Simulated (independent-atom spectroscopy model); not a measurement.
**Cs₂MnF₆: electron backscattering and penetration**

Material: Cs₂MnF₆, density 4.085 g/cm³ (from a DFT-relaxed cell). Monte Carlo simulation with 6000 electron tracks, free-atom Dirac elastic cross sections and the Joy-Luo stopping power; no straggling, secondaries or channelling.

Beam tilt 70° from the normal.

| beam (keV) | backscatter coefficient | mean exit energy / beam energy | depth holding 99 % of tracks (nm) | median deposition depth (nm) | radius holding 90 % of exits (nm) |
| --- | --- | --- | --- | --- | --- |
| 2 | 0.54 | 0.75 | 53 | 11 | 37 |
| 10 | 0.59 | 0.81 | 640 | 160 | 400 |
| 20 | 0.60 | 0.82 | 2000 | 510 | 1200 |

Run: 0.60 s of CPU time on 1 thread of Intel(R) Xeon(R) Processor @ 2.60GHz (shared host), peak memory 0.87 GiB.
